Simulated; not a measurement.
hypothetical Ga$_{2}$O$_{3}$ (space group P-3m1)

```cif
data_Ga2O3
_chemical_formula_sum 'Ga2 O3'
_space_group_name_H-M_alt 'P 1'
_space_group_IT_number 1
_cell_length_a 2.99314
_cell_length_b 2.99314
_cell_length_c 6.97424
_cell_angle_alpha 90.000
_cell_angle_beta 90.000
_cell_angle_gamma 120.000
loop_
_space_group_symop_operation_xyz
  'x, y, z'
loop_
_atom_site_label
_atom_site_type_symbol
_atom_site_fract_x
_atom_site_fract_y
_atom_site_fract_z
_atom_site_occupancy
Ga1 Ga 0.33333 0.66667 0.20002 1
Ga2 Ga 0.66667 0.33333 0.79998 1
O1 O 0.00000 0.00000 0.00000 1
O2 O 0.33333 0.66667 0.69515 1
O3 O 0.66667 0.33333 0.30485 1
```

The volume is varied about the relaxed value V₀ at fixed cell shape. The atoms relax within the cell's symmetry.

All values below come from PBEsol (plane waves to 420 eV, PAW, scalar-relativistic). k mesh 13×13×5 (Γ-centred), Fermi-Dirac smearing 0.05 eV. The energy includes the smearing's −TS. With the shape held, the modulus is that of even scaling; a crystal free to change shape is softer. Ga2O3 was placed on the given prototype; in this space group it isn't among the measured cells at hand, so it is a hypothetical phase, unless it forms under other conditions; the measured ambient cells at hand have space group No. 12 or 33 or 167. Ga2O3 was relaxed with its symmetry unable to fall. ΔE is measured from the relaxed starting cell.

| V (Å³/atom) | ΔE (meV/atom) |
|---|---|
| 10.173 | 15.5 |
| 10.281 | 10.6 |
| 10.389 | 6.6 |
| 10.497 | 3.7 |
| 10.606 | 1.6 |
| 10.714 | 0.4 |
| 10.822 | 0.0 |
| 10.930 | 0.4 |
| 11.039 | 1.5 |
| 11.147 | 3.3 |
| 11.255 | 5.8 |
| 11.363 | 8.9 |
| 11.471 | 12.6 |

**Question.** What is the fitted pressure derivative B₀′?

**Answer.** 4.0.

**Question.** What bulk modulus at fixed cell shape B₀ follows from a third-order Birch-Murnaghan fit?

**Answer.** 115 GPa.

(Under strain, the slope of the energy per volume gives the stress and its curvature an elastic modulus.)
